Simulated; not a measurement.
Total density of states per atom from the unnamed program at the PBEsol level (PAW), in 0.25 eV bins, energy from the Fermi level:

```json
[
 {"E (eV)": "-7.85", "states/eV/atom": "0.08"},
 {"E (eV)": "-7.60", "states/eV/atom": "0.10"},
 {"E (eV)": "-7.35", "states/eV/atom": "0.11"},
 {"E (eV)": "-7.10", "states/eV/atom": "0.15"},
 {"E (eV)": "-6.85", "states/eV/atom": "0.20"},
 {"E (eV)": "-6.60", "states/eV/atom": "0.22"},
 {"E (eV)": "-6.35", "states/eV/atom": "0.26"},
 {"E (eV)": "-6.10", "states/eV/atom": "0.42"},
 {"E (eV)": "-5.85", "states/eV/atom": "0.38"},
 {"E (eV)": "-5.60", "states/eV/atom": "0.64"},
 {"E (eV)": "-5.35", "states/eV/atom": "0.92"},
 {"E (eV)": "-5.10", "states/eV/atom": "0.94"},
 {"E (eV)": "-4.85", "states/eV/atom": "0.83"},
 {"E (eV)": "-4.60", "states/eV/atom": "0.59"},
 {"E (eV)": "-4.35", "states/eV/atom": "0.60"},
 {"E (eV)": "-4.10", "states/eV/atom": "0.71"},
 {"E (eV)": "-3.85", "states/eV/atom": "0.67"},
 {"E (eV)": "-3.60", "states/eV/atom": "0.65"},
 {"E (eV)": "-3.35", "states/eV/atom": "1.33"},
 {"E (eV)": "-3.10", "states/eV/atom": "1.33"},
 {"E (eV)": "-2.85", "states/eV/atom": "1.11"},
 {"E (eV)": "-2.60", "states/eV/atom": "1.72"},
 {"E (eV)": "-2.35", "states/eV/atom": "1.55"},
 {"E (eV)": "-2.10", "states/eV/atom": "1.87"},
 {"E (eV)": "-1.85", "states/eV/atom": "1.34"},
 {"E (eV)": "-1.60", "states/eV/atom": "1.17"},
 {"E (eV)": "-1.35", "states/eV/atom": "0.50"},
 {"E (eV)": "-1.10", "states/eV/atom": "0.31"},
 {"E (eV)": "-0.85", "states/eV/atom": "0.38"},
 {"E (eV)": "-0.60", "states/eV/atom": "0.45"},
 {"E (eV)": "-0.35", "states/eV/atom": "0.67"},
 {"E (eV)": "-0.10", "states/eV/atom": "1.76"},
 {"E (eV)": "0.15", "states/eV/atom": "0.89"},
 {"E (eV)": "0.40", "states/eV/atom": "1.06"},
 {"E (eV)": "0.65", "states/eV/atom": "0.72"},
 {"E (eV)": "0.90", "states/eV/atom": "0.50"},
 {"E (eV)": "1.15", "states/eV/atom": "0.40"},
 {"E (eV)": "1.40", "states/eV/atom": "0.32"},
 {"E (eV)": "1.65", "states/eV/atom": "0.53"},
 {"E (eV)": "1.90", "states/eV/atom": "0.90"},
 {"E (eV)": "2.15", "states/eV/atom": "0.79"},
 {"E (eV)": "2.40", "states/eV/atom": "1.38"},
 {"E (eV)": "2.65", "states/eV/atom": "1.32"},
 {"E (eV)": "2.90", "states/eV/atom": "0.98"},
 {"E (eV)": "3.15", "states/eV/atom": "1.26"}
]
```

Q: Pick the material that matches.
A) B, I4_132 (B on 8a)
B) PtW, rock salt
C) W, Fd-3m (W on 8a, W on 16d)
D) Pd, diamond

A: C, W, Fd-3m (W on 8a, W on 16d). Within 0.5 eV of the Fermi level: W 5d 93 %. Projections are on Löwdin-orthogonalised atomic valence shells; empty p or d shells of many metals are not among them.

The start of the workflow was typed in or built on a structure type; neither database checked (COD, Materials Project) lists it. It is not the phase usual at ambient conditions (space group No. 229). Symmetry was held in the PBEsol relaxation; whether a distortion lowers the energy is not shown. No spin polarisation was allowed. Scalar-relativistic: spin–orbit coupling is off unless named, which matters more the heavier the elements.

Potentials: the earlier of the program's two PAW sets. The files were generated under PBE; for other functionals the program regenerates the frozen cores, and for LDA and PBEsol the local potential too.
